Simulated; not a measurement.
BaC2S2N2:
```cif
data_C8Ba4N8S8
_chemical_formula_sum 'Ba4 C8 S8 N8'
_space_group_name_H-M_alt 'C2/c'
_space_group_IT_number 15
_space_group_name_Hall '-C 2yc'
_cell_length_a 10.71642
_cell_length_b 6.85686
_cell_length_c 8.71481
_cell_angle_alpha 90.000
_cell_angle_beta 92.138
_cell_angle_gamma 90.000
loop_
_atom_site_label
_atom_site_type_symbol
_atom_site_symmetry_multiplicity
_atom_site_Wyckoff_symbol
_atom_site_fract_x
_atom_site_fract_y
_atom_site_fract_z
_atom_site_occupancy
Ba1 Ba 4 e 0.00000 0.10447 0.25000 1
C1 C 8 f 0.12012 0.64772 0.10846 1
S1 S 8 f 0.19972 0.46352 0.17941 1
N1 N 8 f 0.06302 0.21660 0.55816 1
```
(The calculation used a cell of 14 atoms; values per cell refer to that cell.)

Relaxed at zero pressure with DFT-PBE with PAW potentials.

Question: The volume is lowered by 9 % and shape and atoms relax at that volume. What pressure results, and how do the axes share the change?

Answer: 1.7 GPa; a -3.8 %, b -1.7 %, c -3.8 %; the energy rises by 11 meV/atom.

Question: Give the new structure.

Answer: 
Space group C2/c (No. 15); a = 10.314 Å, b = 6.739 Å, c = 8.382 Å, α = γ = 90.00°, β = 91.75°

```json
[
 {"atom": "Ba", "site": "4e", "symmetry": "2", "x": "0.0000", "y": "0.1000", "z": "0.2500"},
 {"atom": "C", "site": "8f", "symmetry": "1", "x": "0.3762", "y": "0.1313", "z": "0.1012"},
 {"atom": "S", "site": "8f", "symmetry": "1", "x": "0.2086", "y": "0.4439", "z": "0.3366"},
 {"atom": "N", "site": "8f", "symmetry": "1", "x": "0.4373", "y": "0.2685", "z": "0.0564"}
]
```

The phase is kept; no other phase was compared at this pressure.

The first step of the workflow began from a Materials Project structure, measured or hypothetical; the Crystallography Open Database files this formula in space group No. 15, but the cells were not matched. Its standing as an ambient phase is unchecked. Symmetry was held in the PBE relaxation; whether a distortion lowers the energy is not shown. Spin–orbit coupling is left out wherever it is not named.

Potentials: the later of the program's two PAW sets.
